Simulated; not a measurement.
Level of theory: DFT, PBE, scalar-relativistic, no spin polarisation; plane waves to 600 eV with PAW datasets, 8×8×6 k-mesh, Gaussian smearing of 0.05 eV; PAW files: the program's generated set soft_2.

A compound XS has these computed properties.

```json
{"Space group": "P4/nmm (No. 129)", "Conventional cell": "a = 5.076 Å, b = 5.076 Å, c = 6.666 Å, α = 90.00°, β = 90.00°, γ = 90.00°", "Volume": "42.93 Å³/atom", "Band gap": "zero (metallic)", "Density of states at the Fermi level": "1.0 states/(eV·atom)", "Bader charges": "X 1.38; S -1.38 e", "f electrons (orthogonalised atomic orbitals)": "X 0.41", "Formation energy from the elements (0 K, uncorrected)": "-1.52 eV/atom", "Bulk modulus (Birch–Murnaghan)": "19.7 GPa", "Pressure derivative B0′": "3.0"}
```

Sites: X on 2c, S on 2a.

Which element is X?
A. Ra
B. Fr
C. Th
D. Ac

D. X is Ac, so the compound is AcS.

The start was a prototype's sites filled with these elements, not a measured cell.

Scalar-relativistic only: spin–orbit splittings of the heavy atoms' levels are missing.

Wall time of the runs with 4 atoms in the input, where recorded: PBE fixed-volume relaxation (4 runs), 3.6 to 4 min each; PBE single point, 3.7 min. They ran on 2 threads (processor not recorded). The times give a sense of scale, and aren't a controlled comparison. The program was a development build.
